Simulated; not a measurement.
## A decomposition energy, worked out: Mg3BeS

Method: DFT PBE, scalar-relativistic, plane waves, PAW. Settings: cutoff 420 eV, Γ-centred meshes spaced at most about 0.3 Å⁻¹, and about 0.25 Å⁻¹ or finer for metals (2π included), Gaussian smearing. No spin polarisation.

Energies over the elements count from the elements' standard structures at the same level, with no fitted energy shifts.

Temperature and zero-point effects are left out. The reference form of S is held partly by dispersion forces, which this level lacks.

A trial structure of Mg3BeS (reached from: Ag3SI type (R3); relaxed: space group R3 (No. 146), a = 6.266 Å, c = 9.719 Å) has a formation energy of 0.011 eV/atom. At its composition the lowest mixture among the elements and 8 reference phases computed alike (others may be missing) consists of these:

```csv
phase,source,ΔE_f (eV/atom)
Mg (solid),element,-0.002
Be (solid),element,0.000
MgS (Fm-3m),textbook type,-1.444
```

The lowest database cell of Mg (-0.002) lies slightly below the reference, hence the non-zero entry.

**Question.** Write the balanced decomposition and find its energy per atom, per formula unit and per mole of formula units.

**Answer.** Balancing Mg, Be and S gives Mg3BeS → 2 Mg + Be + MgS. The left side holds 5 atoms, and the products take 2/5 (Mg), 1/5 (Be) and 2/5 (MgS) of them. The mixture therefore lies at 2/5 × (-0.002) + 1/5 × (0.000) + 2/5 × (-1.444) = -0.578 eV/atom. The reaction energy is -0.578 − (0.011) = -0.589 eV/atom. Times 5 atoms that is -2.945 eV per Mg3BeS, and times 96.485 it is -284 kJ per mole of Mg3BeS. Decomposition is downhill, so the trial structure is unstable against this mixture.
